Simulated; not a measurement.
Mg3CdSe4 and its competing phases

These are results of DFT PBE, scalar-relativistic, plane waves, PAW, not measurements. All cells share a 420 eV cutoff and Γ-centred k meshes spaced at most about 0.3 Å⁻¹ (2π included). No spin polarisation.

The zero of energy is the elements' standard structures at the same level; no fitted shifts are applied.

All energies are static (0 K, no zero-point motion). The reference form of Se is held partly by dispersion forces, which this level lacks.

The competitors are the elements and 15 reference phases of this chemical system (from databases or known types, among them CdSe, CdSe2, Mg15Cd, Mg2Cd, Mg3Cd, Mg5Cd, Mg5Se, Mg7Cd), relaxed at the same level; other known phases may be missing.

The candidate was reached from: Mg and Cd ordered on zinc blende sites.

```cif
data_structure
_symmetry_space_group_name_H-M 'P-4m2'
_symmetry_Int_Tables_number 115
_cell_length_a 4.2841
_cell_length_b 4.2841
_cell_length_c 12.0373
_cell_angle_alpha 90.000
_cell_angle_beta 90.000
_cell_angle_gamma 90.000
_cell_volume 220.92
loop_
_atom_site_label
_atom_site_type_symbol
_atom_site_symmetry_multiplicity
_atom_site_Wyckoff_symbol
_atom_site_fract_x
_atom_site_fract_y
_atom_site_fract_z
_atom_site_occupancy
Mg1 Mg 2 e 0.00000 0.00000 0.75461 1
Mg2 Mg 1 b 0.50000 0.50000 0.00000 1
Cd1 Cd 1 c 0.50000 0.50000 0.50000 1
Se1 Se 2 g 0.50000 0.00000 0.12270 1
Se2 Se 2 g 0.00000 0.50000 0.36708 1
```

Q: Into what would it decompose?

A: Its formation energy is -1.098 eV/atom. The lowest competing mixture at this composition is this:

```tsv
phase	space group	source	share of atoms	ΔE_f (eV/atom)
CdSe	F-43m (No. 216)	Materials Project	0.2500	-0.633
MgSe	P6_3mc (No. 186)	Materials Project	0.7500	-1.261
```

The mixture lies at -1.104 eV/atom, and the candidate lies 6 meV/atom above it. The candidate matches no cell in the subsets of the Crystallography Open Database and the Materials Project at hand. Such a margin is small enough for a metastable phase. Whether it is a true minimum wasn't tested by phonons.
